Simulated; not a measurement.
# Be4ZnSe under compression: one row to predict

It was reached by relaxing an invented guess, and it needn't be the stable form of this composition.

Method: DFT PBE, scalar-relativistic, plane waves, PAW. Cutoff 420 eV, Γ-centred 10×10×6 mesh (6-atom cell), Gaussian smearing of 0.10 eV, no spin polarisation.

```
Be Zn Se
1.0
     3.23939   -1.85799    0.00000
     3.23939    1.85799    0.00000
    -0.06500    0.00000    6.56814
Be Zn Se
4 1 1
Direct
  0.62612 0.62612 0.20002
  0.26177 0.26177 0.40836
  0.26820 0.26820 0.71750
  0.60197 0.60197 0.54225
  0.93309 0.93309 0.57306
  0.29606 0.29606 0.05881
```

The cell was set to several volumes, with shape and atoms relaxed at each where symmetry leaves them free. Pressure is positive in compression, and energies count from the lowest row. No row has a gap on its mesh.

```tsv
row	V (Å³/atom)	P (GPa)	ΔE (meV/atom)
1	11.596	12.65	56.3
2	11.991	?	?
3	12.387	5.44	12.6
4	12.782	2.50	2.9
5	13.177	0.00	0.0
6	13.573	-2.18	2.8
7	13.968	-4.07	10.5
```

Problem. Find B = −V·ΔP/ΔV from rows 4 and 6 and from rows 1 and 3, and from the two its slope B′ and its value B0 at zero pressure.

Solution. Rows 4 and 6 give −(12.782 + 13.573)/2 × (-2.18 − (2.50))/(13.573 − 12.782) = 78.0 GPa at a mean pressure of 0.16 GPa. Rows 1 and 3 give −(11.596 + 12.387)/2 × (5.44 − (12.65))/(12.387 − 11.596) = 109.3 GPa at a mean pressure of 9.04 GPa. So B′ = (109.3 − 78.0)/(9.04 − (0.16)) = 3.52 and B0 = 78.0 − 3.52 × (0.16) = 77.4 GPa. A third-order Birch–Murnaghan fit to all the energies gives B0 = 77.7 GPa and B′ = 3.9.

Problem. Estimate the pressure and energy of row 2.

Solution. From row 5, V0 = 13.177 × (1 + (0.00)/77.4) = 13.177 Å³/atom. Murnaghan's form P = (B0/B′)·[(V0/V)^B′ − 1] gives (77.4/3.52) × [(13.177/11.991)^3.52 − 1] = 8.66 GPa; the computed pressure is 8.78 GPa, so the estimate is off by -0.12 GPa. The work of compression from row 3, with the mean of the two pressures, gives ΔE = 12.6 + (8.66 + 5.44)/2 × (12.387 − 11.991)/160.2 × 1000 = 30.0 meV/atom (1 eV/Å³ = 160.2 GPa); the computed value is 30.0 meV/atom.

All volumes keep the k mesh of the relaxed cell. A later test with randomly moved atoms came back to the same energy, though modes that don't fit the test's cell weren't probed.

Cost: 8 of the runs behind this (inputs of 6 atoms; 1 unconverged or failed) lasted 3.6 to 8.2 min of wall time each (median 4.7 min), on one thread of Intel Xeon at 2.5 GHz (Skylake/Cascade Lake). Among them: PBE fixed-volume relaxation (6 runs), 3.8 to 8.2 min each; PBE cell relaxation, 5.3 min. Launch command: `dft run input.yaml --threads 1 --pin off --max-ram 2560MiB --backend cpu --events-out ev --progress --plain --runs-dir out`. This isn't a like-for-like benchmark. The hosts were shared with other jobs. The program was a development build.
